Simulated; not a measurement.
The relaxed structure here is a generated cell of TiC: the first start was made by placing the elements on the sites of a structure type, and the end was not matched to a known phase here, so it may be hypothetical. Known forms of TiC include space group No. 225.

One stationary structure of TiC. Space group Cmmm (No. 65). All values below come from r2SCAN (plane waves to 500 eV, PAW, scalar-relativistic).

```cif
data_C4Ti4
_chemical_formula_sum 'Ti4 C4'
_space_group_name_H-M_alt 'P 1'
_space_group_IT_number 1
_cell_length_a 5.69768
_cell_length_b 5.69768
_cell_length_c 3.13712
_cell_angle_alpha 90.000
_cell_angle_beta 90.000
_cell_angle_gamma 122.897
loop_
_space_group_symop_operation_xyz
  'x, y, z'
loop_
_atom_site_label
_atom_site_type_symbol
_atom_site_fract_x
_atom_site_fract_y
_atom_site_fract_z
_atom_site_occupancy
Ti1 Ti 0.00000 0.50000 0.50000 1
Ti2 Ti 0.50000 0.00000 0.50000 1
Ti3 Ti 0.24747 0.24747 0.00000 1
Ti4 Ti 0.75253 0.75253 0.00000 1
C1 C 0.92526 0.07474 0.50000 1
C2 C 0.34101 0.65899 0.00000 1
C3 C 0.65899 0.34101 0.00000 1
C4 C 0.07474 0.92526 0.50000 1
```

| Property | Result |
|---|---|
| Volume per atom | 10.69 Å³ |
| Band gap | zero (metallic) |
| Density of states at the Fermi level | about 0.30 states/eV/atom (0.05 eV Fermi–Dirac broadening, 10×10×15 k-mesh) |
| Shortest distances | C–C 1.50 Å; C–Ti 2.10 Å; Ti–Ti 2.70 Å |
| k-mesh | 10×10×15 |

Band energies at high-symmetry points (eV from the Fermi level; labels of this space group; no spin-orbit coupling), from −5 eV up to 2.4 eV:

```
point                                                                                              energies
-----  ----------------------------------------------------------------------------------------------------
Γ                      -4.39 -4.36 -3.75 -2.79 -1.96 -1.79 -1.73 -1.62 -1.20 -1.14 0.00 1.17 1.66 1.72 1.83
Y      -4.78 -4.58 -4.33 -3.42 -2.48 -2.29 -1.53 -1.30 -1.02 -0.58 -0.04 0.56 0.81 1.31 1.41 1.71 1.83 1.92
C0           -4.42 -3.59 -3.37 -2.30 -2.10 -1.99 -1.44 -0.87 -0.69 -0.33 0.04 0.60 1.33 1.34 1.64 1.87 2.04
Σ0           -4.42 -3.59 -3.37 -2.30 -2.10 -1.99 -1.44 -0.87 -0.69 -0.33 0.04 0.60 1.33 1.34 1.64 1.87 2.04
Z                           -4.54 -4.48 -3.75 -3.59 -3.30 -2.78 -2.59 -2.59 -2.19 -0.84 1.56 1.59 2.24 2.29
A0                         -4.49 -4.01 -3.82 -3.79 -3.13 -2.82 -2.48 -1.94 -0.80 -0.38 -0.36 1.04 1.47 1.77
E0                         -4.49 -4.01 -3.82 -3.79 -3.13 -2.82 -2.48 -1.94 -0.80 -0.38 -0.36 1.04 1.47 1.77
T                           -4.53 -3.99 -3.77 -3.25 -3.10 -3.02 -2.18 -2.04 -1.23 -1.21 0.79 1.38 1.51 2.41
```

No spin polarisation in the result.

The run could not lose the symmetry of its start: the end is stationary, and may be a saddle point rather than a minimum.

It was reached from a disturbed copy of a Pmma (No. 51) cell, against which it lies -0.51 eV/atom.
